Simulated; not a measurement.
Generalised stacking fault of VN (rock salt) on the {100} plane. The cell below holds the perfect crystal with the plane normal along z; tilting its third vector by the shift puts one fault into each cell, between planes 2.06 Å apart, at fixed cell height.

```xyz
6
Lattice="2.9111 0.0000 0.0000 0.0000 2.9111 0.0000 1.4556 1.4556 6.1754" Properties=species:S:1:pos:R:3 pbc="T T T"
N      1.2130     1.2130     5.1461
N      1.2130     1.2130     1.0292
N      2.6685     2.6685     3.0877
V      2.6685     2.6685     5.1461
V      2.6685     2.6685     1.0292
V      1.2130     1.2130     3.0877
```

In-plane vectors a = (2.911, 0.000) Å, b = (0.000, 2.911) Å, area 8.47 Å². The shift is s times the vector a (length 2.911 Å), so s = 1 restores the start. The shift is rigid: no atom relaxes. γ = [E(shift) − E(0)] / area.

Computed with PBE (plane waves to 420 eV, PAW, scalar-relativistic). k mesh 14×14×14 (Γ-centred), Fermi-Dirac smearing 0.05 eV. Energies are extrapolated to zero smearing. Compression counts positive. With partly filled bands, the k mesh leaves noise in γ, roughly 0.02 J/m² as judged from a few cases. Faults lie only 6.2 Å apart, and holding the cell height and the atoms raises γ above its relaxed value. The PAW data are the program's earlier set. VN is run without spin polarisation. VN was relaxed with its symmetry unable to fall. The zero of γ is zero shift.

**Question.** Predict the γ (J/m²) and σ normal to the fault (GPa) at s = 0.167, 0.250, 0.333, 0.417, 0.667, 0.917.

**Answer.** 
| s | γ (J/m²) | σ normal to the fault (GPa) |
|---|---|---|
| 0.167 | 0.37 | -2.2 |
| 0.250 | 0.93 | -1.2 |
| 0.333 | 1.72 | 4.3 |
| 0.417 | 2.38 | 11.6 |
| 0.667 | 1.72 | 4.3 |
| 0.917 | 0.09 | -0.7 |

(The slope of γ gives the shear force per area between the displaced halves; near zero shift its curvature is an elastic stiffness.)
